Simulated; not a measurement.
Ga2S3 in space group Cc (No. 9; Pearson symbol mS20), DFT-PBE with PAW potentials, all energies at zero smearing, with the estimated change up to a 700 eV cutoff added, with one set of potentials and settings (totals compare only within such a set). Cell of 10 atoms (4 Ga, 6 S): -20551.182 eV.

| element | reference phase | E (eV/atom) |
|---|---|---|
| Ga | Cmce, 4 atoms in the cell | -3783.0259 |
| S | Fddd, 32 atoms in the cell | -902.0602 |

Formation energy per atom, worked out: (-20551.182 − 4×(-3783.0259) − 6×(-902.0602))/10 = -0.672 eV/atom (-65 kJ per mol of atoms), at 0 K, without zero-point energy or fitted corrections.

The workflow started from a Materials Project entry (that database holds measured and hypothetical structures alike); the Crystallography Open Database files this formula in space group No. 9, but the cells were not matched. Whether it is the stable phase at ambient conditions was not checked. The PBE relaxation kept the symmetry of its start; whether a distortion lowers the energy is not shown. The references are the lowest solids computed at this level, not always the standard phases.

Potentials: the earlier of the program's two PAW sets.
